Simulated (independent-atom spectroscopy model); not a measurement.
Angle-resolved photoemission from 4.2 nm LiF on SrTiO₃

Simulated: angle-resolved photoelectron peak ratio of a uniform film on a substrate, with effective attenuation lengths from TPP-2M inelastic mean free paths (nominal band gaps) corrected for elastic scattering by the single-scattering albedo, Dirac-Hartree-Slater cross sections, magic-angle geometry in the dipole approximation. Angles are from the surface normal. Film LiF (2.59 g/cm³) on SrTiO₃ (5.12 g/cm³), photon energy 1486.7 eV, peaks F 1s (film) and O 1s (substrate).

Attenuation lengths: 2.96 nm for the film peak in the film, 3.43 nm for the substrate peak in the film and 1.58 nm in the substrate.

The ratio is R = R∞·[1 − exp(−d/(L_f cos θ))]/exp(−d/(L_s cos θ)), with L_f and L_s the first two lengths and R∞ = 3.386 the ratio of the bulk signals, which holds the third.

```
emission angle (°)  film/substrate ratio
                 0                  8.73
                10                  8.96
                20                  9.71
                30                  11.2
                40                  14.1
                45                  16.5
                50                  20.2
                55                  26.2
```
